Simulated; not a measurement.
Phonons of a relaxed structure of Cr by density-functional perturbation theory (low response-accuracy setting, no LO–TO term) at Γ and zone-boundary points with q components 0 or ½ of the primitive reciprocal vectors. These are PBE (plane waves to 420 eV, PAW, scalar-relativistic) values and carry that method's errors. Γ-centred k-mesh 24×24×24, Fermi–Dirac smearing 0.05 eV. The values are rounded to 5 cm⁻¹; in metals and narrow-gap cells they move by 10 % and more with mesh and smearing.

```
Cr
1.0
   -1.42397     1.42397     1.42397
    1.42397    -1.42397     1.42397
    1.42397     1.42397    -1.42397
Cr
1
Direct
  0.00000   0.00000   0.00000
```

Space group Im-3m (No. 229), bcc (W type).

Is this structure dynamically stable at those wavevectors?

No instability shows at these points (nothing beyond 15i cm⁻¹, the threshold used here). Other wavevectors were not sampled, so this does not prove stability.

Give the phonon wavenumbers.


| q | wavenumbers (cm⁻¹; i marks imaginary) |
|---|---|
| Γ | 0 (×3) |
| N (½, 0, 0) | 185, 270, 340 |
| H (½, ½, ½) | 240 (×3) |

No spin polarisation in the result. A magnetic state may lie lower.
